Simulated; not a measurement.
# How much do the gradients of SnO2 with vanadium replacing Sn depend on the method?

Cell: a supercell of SnO2 (rutile type, P4_2/mnm) built from a measured structure from the Crystallography Open Database (COD), with the ions relaxed around the defect (PBE).

```
CELL_PARAMETERS angstrom
4.73800 4.73800 0.00000
-4.73800 4.73800 0.00000
0.00000 0.00000 9.55950
ATOMIC_POSITIONS crystal
V 0.00000 0.00000 0.00026
Sn 0.00000 0.00000 0.32971
Sn 0.00000 0.00000 0.67090
Sn 0.50000 0.50000 0.00044
Sn 0.50000 0.50000 0.33338
Sn 0.50000 0.50000 0.66756
Sn 0.50000 0.00000 0.16471
Sn 0.50000 0.00000 0.50031
Sn 0.50000 0.00000 0.83580
Sn 0.00000 0.50000 0.16469
Sn 0.00000 0.50000 0.50046
Sn 0.00000 0.50000 0.83604
O 0.29397 0.00000 0.00026
O 0.30590 0.00000 0.33236
O 0.30587 0.00000 0.66815
O 0.80363 0.50000 0.00035
O 0.80608 0.50000 0.33213
O 0.80596 0.50000 0.66868
O 0.50000 0.30487 0.16652
O 0.50000 0.30580 0.50039
O 0.50000 0.30485 0.83445
O 0.00000 0.81178 0.15603
O 0.00000 0.80609 0.50033
O 0.00000 0.81176 0.84449
O 0.70603 0.00000 0.00026
O 0.69410 0.00000 0.33236
O 0.69413 0.00000 0.66815
O 0.19637 0.50000 0.00035
O 0.19392 0.50000 0.33213
O 0.19404 0.50000 0.66868
O 0.50000 0.69513 0.16652
O 0.50000 0.69420 0.50039
O 0.50000 0.69515 0.83445
O 0.00000 0.18822 0.15603
O 0.00000 0.19391 0.50033
O 0.00000 0.18824 0.84449
```

Sites (sets of like atoms) are named by element and the number of their first atom in this list.

First run. All values are calculated (DFT, PBE, plane waves and PAW, scalar-relativistic, collinear spin, 420 eV cutoff, Γ-centred 3×3×2 k-points, Fermi–Dirac smearing 0.01 eV), not measured. Start moments as typed (μB): 1 on each V, none on the rest.

```tsv
site	atom	V_zz (10²¹ V/m²)	η	m (μB)
V	1	10.59	0.16	0.78
Sn2	2	7.43	0.28	0.01
Sn7	7	5.32	0.00	0.00
Sn10	10	-5.56	0.52	0.00
Sn12	12	-5.53	0.52	0.00
O13	13	-8.82	0.12	-0.02
O14	14	-10.56	0.15	0.00
O15	15	-10.55	0.15	0.00
O16	16	-11.15	0.15	0.00
O17	17	-10.52	0.14	0.00
O19	19	-10.67	0.19	0.00
O20	20	-10.61	0.14	0.00
O22	22	-6.97	0.34	-0.01
O23	23	-10.80	0.10	0.00
```

Second run. The same atoms and settings, except that the functional is r2SCAN and the cutoff is 500 eV.

Question: What does the second run give?

Answer: 

| site | atom | V_zz | η | change of V_zz | m (μB) |
| --- | --- | --- | --- | --- | --- |
| V | 1 | 11.41 | 0.13 | +0.82 | 0.83 |
| Sn2 | 2 | 7.47 | 0.28 | +0.04 | 0.01 |
| Sn7 | 7 | 5.27 | 0.05 | -0.05 | 0.00 |
| Sn10 | 10 | -5.46 | 0.52 | +0.10 | 0.00 |
| Sn12 | 12 | -5.43 | 0.52 | +0.10 | 0.00 |
| O13 | 13 | -8.84 | 0.14 | -0.02 | -0.02 |
| O14 | 14 | -10.29 | 0.14 | +0.27 | 0.00 |
| O15 | 15 | -10.28 | 0.14 | +0.27 | 0.00 |
| O16 | 16 | -10.91 | 0.13 | +0.24 | 0.00 |
| O17 | 17 | -10.24 | 0.12 | +0.28 | 0.00 |
| O19 | 19 | -10.42 | 0.18 | +0.25 | 0.00 |
| O20 | 20 | -10.33 | 0.12 | +0.28 | 0.00 |
| O22 | 22 | -6.94 | 0.27 | +0.03 | -0.01 |
| O23 | 23 | -10.55 | 0.07 | +0.25 | 0.00 |

The largest change of V_zz is on V, from 10.59 to 11.41. In per cent, |V_zz| changes by +8 on V, -2 to +1 on Sn, -3 to 0 on O (all sites that start above 0.5). The table leaves out 6 of the 20 sites, with |V_zz| up to 7.44; their tensors move by 0.10 at most along any direction. The statements above cover all sites. Isomer shifts (Sn against SnO₂, from the density at the nucleus and a line fitted to measured compounds for each functional; the lines scatter by about 0.1 mm/s, so smaller changes between functionals mean little): Sn2 0.09 → 0.07 mm/s; Sn7 0.02 → 0.02 mm/s; Sn10 0.03 → 0.03 mm/s; Sn12 0.03 → 0.03 mm/s, among others.

The defect repeats with the cell of 36 atoms, so it feels its images: sites between two images don't show the values beside a lone defect, and zeros or small values of η there can come from the images' arrangement. O and Sn carry a gradient in the pure host already, so the values there aren't the defect's effect alone. Without spin–orbit coupling (the program notes it for Sn) the gradients can shift by some per cent, and by up to a factor of two as the program warns.
For the first run: The centre was started off its lattice site, so that it could distort. The gap on the mesh is only 0.15 eV, so the electronic state itself may be unsound. The cell keeps the host's lattice, and with the defect in it the PBE pressure is 7 GPa.
For the second run: The program didn't check the stability of this electronic state in full, so a lower one may lie near. With these PAW files V_zz is typically within 2 to 3 % of all-electron values, but misses above 10 % occur on Sn.

Timing: of two timed runs behind this (inputs of 36 atoms), the shorter took 3.7 min of wall time and the longer 4.8 min, on 4 threads of Arm Neoverse V1. Launch command: `dft run input.yaml --threads 4 --pin off --max-ram 10240MiB --backend cpu --events-out ev --progress --plain --runs-dir out`. The machines were shared, and the program was a development build.
